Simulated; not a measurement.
LiH (rock salt, Fm-3m) at seven volumes, plane-wave PAW LDA, scaled uniformly. One row is withheld.

```tsv
V (Å³/atom)	P (GPa)	gap on the k-mesh (eV)
6.797	4.45	2.43
7.021	2.76	2.47
7.245	1.28	2.51
7.469	-0.02	2.54
7.693	-1.16	2.57
7.917	?	?
8.141	-3.04	2.62
```

### Question
Fit the shown pressures and predict the withheld one.

### Answer
P = (3/2)B₀(x^(7/2) − x^(5/2))[1 + (3/4)(B′ − 4)(x − 1)] with x = (V₀/V)^(2/3). Least squares on the six rows gives V₀ = 7.465 Å³/atom, B₀ = 40.6 GPa, B′ = 3.35. At V = 7.917, x = 0.9616 and P = -2.16 GPa. The run itself gave -2.16 GPa.

### Question
Do the same for the gap.

### Answer
A parabola in y = ln(V/V₀) gives E_g = 2.54 + (1.0)y + (-1)y² eV; at y = 0.0588 that is 2.60 eV. The run gave 2.60 eV.

Symmetry was held in the LDA relaxation; phonons on a q-mesh show no instability.

Potentials: the later of the program's two PAW sets.
